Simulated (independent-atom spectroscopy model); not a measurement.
Angle-resolved photoemission from 24 nm Ag on SiO₂

Calculated: angle-resolved photoelectron peak ratio of a uniform film on a substrate, with effective attenuation lengths from TPP-2M inelastic mean free paths (nominal band gaps) corrected for elastic scattering by the single-scattering albedo, Dirac-Hartree-Slater cross sections, magic-angle geometry in the dipole approximation. Angles are from the surface normal. Film Ag (9.72 g/cm³) on SiO₂ (2.2 g/cm³), photon energy 9251.7 eV, peaks Ag 2p3/2 (film) and Si 1s (substrate).

Attenuation lengths: 5.59 nm for the film peak in the film, 6.85 nm for the substrate peak in the film and 15.2 nm in the substrate.

The ratio is R = R∞·[1 − exp(−d/(L_f cos θ))]/exp(−d/(L_s cos θ)), with L_f and L_s the first two lengths and R∞ = 4.550 the ratio of the bulk signals, which holds the third.

```
emission angle (°)  film/substrate ratio
                 0                   149
                10                   157
                20                   187
                30                   258
```
